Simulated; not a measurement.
The relaxed structure here is a generated cell of HgSe: the first start was made by placing the elements on the sites of a structure type, and the end was not matched to a known phase here, so it may be hypothetical. Known forms of HgSe include space group No. 216.

The end point of a relaxation of HgSe. These are PBEsol (plane waves to 420 eV, PAW, scalar-relativistic) values and carry that method's errors.

```xyz
4
Lattice="6.9944 0.0000 0.0000 0.0000 1.9276 3.8203 0.0000 -1.9276 3.8203" Properties=species:S:1:pos:R:3 pbc="T T T"
Hg     5.3299     0.0000     0.1392
Hg     1.6644     0.0000     0.1392
Se     0.0000     0.0000     2.9443
Se     3.4972     0.0000     1.8711
```

Problem. Find the space group and the Wyckoff positions (tolerance 0.01 Å).

Solution. Space group Amm2 (No. 38); a = 6.9944 Å, b = 3.8551 Å, c = 7.6407 Å, α = β = γ = 90.00°

| atom | site | symmetry | x | y | z |
|---|---|---|---|---|---|
| Hg | 4c | .m. | 0.2380 | 0.0000 | 0.0182 |
| Se | 2a | mm2 | 0.0000 | 0.0000 | 0.3853 |
| Se | 2b | mm2 | 0.5000 | 0.5000 | 0.7449 |

Problem. Give the shortest distances between elements (the closest pairs, up to four, under 3.6 Å).

Solution. Hg–Se 2.52 Å; Hg–Hg 3.33 Å.

The volume per atom comes out as 25.75 Å³ and the density is 9.01 g/cm³. The band gap is no gap (metallic) and the density of states at the Fermi level is about 0.23 states/eV/atom (0.05 eV Fermi–Dirac broadening, 7×14×14 k-mesh).

No spin polarisation in the result.

The run could not lose the symmetry of its start: the end is stationary, and may be a saddle point rather than a minimum.

It was reached from a disturbed copy of a P-6m2 (No. 187) cell (AFLOW prototype AB_hP2_187_d_a (B_h, as in WC)), against which it lies -0.08 eV/atom.
